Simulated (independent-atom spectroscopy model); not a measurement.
Simulated ion backscattering from a thin film (Rutherford cross sections with L'Ecuyer screening, mean atomic weights, no energy loss or resonances); ideal resolution, and atoms about as light as the ion give no peak. Conditions: 1 MeV ⁴He ions, scattering angle 170°.

**Question.** Which composition gives this spectrum?

```
energy (keV)  relative intensity
         763                24.3
         803                63.5
         892               100.0
```

In this model the signal per atom, relative to the largest, is 0.243 for the peak at 763, 0.318 for the peak at 803, 1.00 for the peak at 892.

A. LaNiGe₂
B. LaNiGe₃
C. LaNi₉Ge₄
D. La₅NiGe₃

**Answer.** A. Assignments: 763 Ni, 803 Ge, 892 La. Intensity over signal per atom gives Ni 24.3/0.243 ≈ 100, Ge 63.5/0.318 ≈ 200, La 100.0/1.00 ≈ 100, in the ratio 1 : 2 : 1.
